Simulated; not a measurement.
SnS:
```
SnS
1.0
    0.00000     2.92217     2.92217
    2.92217     0.00000     2.92217
    2.92217     2.92217     0.00000
Sn S
1 1
Direct
  0.50000   0.50000   0.50000
  0.00000   0.00000   0.00000
```

Relaxed with PBE. Special points in fractions of this cell's reciprocal vectors: Γ (0.000, 0.000, 0.000); X (0.500, 0.000, 0.500); U (0.625, 0.250, 0.625); K (0.375, 0.375, 0.750); L (0.500, 0.500, 0.500); W (0.500, 0.250, 0.750).

List the band energies nearest the Fermi level at these points for PBE (plane waves, PAW).

In eV from the Fermi level; about four levels below and three above (degenerate sets whole), none deeper than 8.9 eV; points with the same levels are listed once.

| k | below | above |
|---|---|---|
| Γ | -5.11 -2.73 -2.73 -2.73 | 4.51 4.51 4.51 |
| X | -6.06 -5.90 -4.07 -4.07 | 2.89 5.12 5.12 |
| U | -7.22 -5.49 -3.61 -2.75 | 2.86 3.44 4.65 |
| L | -8.35 -2.52 -2.52 -0.18 | 0.34 1.25 1.25 |
| W | -7.10 -5.13 -5.13 -1.28 | 1.53 4.19 4.19 |

Space group Fm-3m (rock salt). The start of the workflow was typed in or built on a structure type; the Crystallography Open Database files this formula in space group No. 225, but the cells were not matched. It is not the phase usual at ambient conditions (space group No. 62). The cell keeps a stress of up to 0.2 GPa. The cell was relaxed with PBE under the symmetry of its start; whether a distortion lowers the energy is not shown. The volume moved by 17 % from the start of the relaxation. The Fermi level of a semimetal is unsure by some 0.05 eV on such meshes. Scalar-relativistic: spin–orbit coupling is off unless named, which matters more the heavier the elements.

Potentials: the earlier of the program's two PAW sets.
